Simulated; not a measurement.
Input:

CdTe:
```xyz
2
Lattice="0.0000 3.2445 3.2445 3.2445 0.0000 3.2445 3.2445 3.2445 0.0000" Properties=species:S:1:pos:R:3 pbc="T T T"
Te     4.8668     4.8668     4.8668
Cd     0.0000     0.0000     0.0000
```

This is the PBEsol-relaxed structure.

Task: All from PBEsol (plane waves, PAW), unless another level is named. Estimate the Born charges (a third of the trace).

Result: Te -2.19, Cd +2.19 e.

Task: What about the magnitude of the largest static (electronic) χ(2) component?

Result: 250 pm/V.

Space group F-43m (zinc blende). The cell was relaxed with PBEsol under the symmetry of its start. Spin–orbit coupling is left out wherever it is not named.

Potentials: the later of the program's two PAW sets.
